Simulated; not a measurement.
# Structures of YMgAu: which is lowest?

Plane-wave DFT with scalar-relativistic PAW potentials, cutoff 420 eV, Γ-centred meshes chosen by cell and gap, Gaussian smearing with energies taken to zero width. Every cell was relaxed (cell and atoms) in a run of its own, within the symmetry of its start. Functional: PBE.

Relaxed structures (starts from databases or built by putting these elements on another compound's sites):
A. P4/nmm, 6 atoms in the computed cell, a = 4.687 Å, c = 6.807 Å; sites (symmetry × multiplicity) Y 4mm × 2, Mg 4mm × 2, Au -4m2 × 2; start: built
B. P4/nmm, 6 atoms in the computed cell, a = 4.805 Å, c = 6.905 Å; sites (symmetry × multiplicity) Y -4m2 × 2, Mg 4mm × 2, Au 4mm × 2; start: built

Rank them by energy. Could pressure change the order?

| structure | group | E − E(lowest) (meV/atom) | V (Å³/atom) | gap on mesh (eV) |
| --- | --- | --- | --- | --- |
| A | P4/nmm | 0.0 | 24.92 | 0.00 |
| B | P4/nmm | 66 | 26.57 | 0.00 |

A is lowest, 66 meV/atom under B. The lowest is also the densest of these, so pressure wouldn't bring one of the others in at first order. Other structures may lie lower than all of these, and vibrations aren't counted.

Spin-orbit coupling is left out, which matters for the bands of heavy elements.

Of two timed runs behind this (PBE cell relaxation; inputs of 6 atoms), the shorter took 2.1 min of wall time and the longer 3 min, on one thread of Arm Neoverse V1. Launch command: `dft run input.yaml --threads 1 --pin off --max-ram 2560MiB --backend cpu --events-out ev --progress --plain --runs-dir out`. The hosts were shared with other jobs. The program was a development build.
